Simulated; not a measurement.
# A decomposition energy, worked out: Be2SbP3

The calculation used DFT PBE, scalar-relativistic, plane waves, PAW. All cells share a 420 eV cutoff and Γ-centred k meshes spaced at most about 0.3 Å⁻¹ (about 0.25 or finer for metals, 2π included). No spin polarisation.

Formation energies are uncorrected and refer to the elements' standard structures at the same level. The references include black phosphorus.

Temperature and zero-point effects are left out. No dispersion correction is applied, so the spacing and binding between layers, chains or molecules are poorly described (Be2SbP3 P-3m1). These runs have no spin–orbit coupling, which can matter for Sb. The reference form of P is held partly by dispersion forces, which this level lacks.

A trial structure of Be2SbP3 (reached from: TlPd2Se3 type (P-3m1); relaxed: space group P-3m1 (No. 164), a = 6.739 Å, c = 5.360 Å) has a formation energy of 0.258 eV/atom. At its composition the lowest mixture among the elements and 3 reference phases computed alike (others may be missing) consists of these:

```
       phase             source  ΔE_f (eV/atom)
  Sb (solid)            element          -0.002
Be3P2 (Ia-3)  Materials Project          -0.251
 BeP2 (C2/c)  Materials Project          -0.350
```

The lowest database cell of Sb (-0.002) lies slightly below the reference, hence the non-zero entry.

Q: Write the balanced decomposition and find its energy per atom, per formula unit and per mole of formula units.

A: Balancing Be, Sb and P gives 4 Be2SbP3 → 4 Sb + Be3P2 + 5 BeP2. The left side holds 24 atoms, and the products take 4/24 (Sb), 5/24 (Be3P2) and 15/24 (BeP2) of them. The mixture therefore lies at 4/24 × (-0.002) + 5/24 × (-0.251) + 15/24 × (-0.350) = -0.271 eV/atom. The reaction energy is -0.271 − (0.258) = -0.529 eV/atom. Times 6 atoms that is -3.174 eV per Be2SbP3, and times 96.485 it is -306 kJ per mole of Be2SbP3. Decomposition is downhill, so the trial structure is unstable against this mixture.
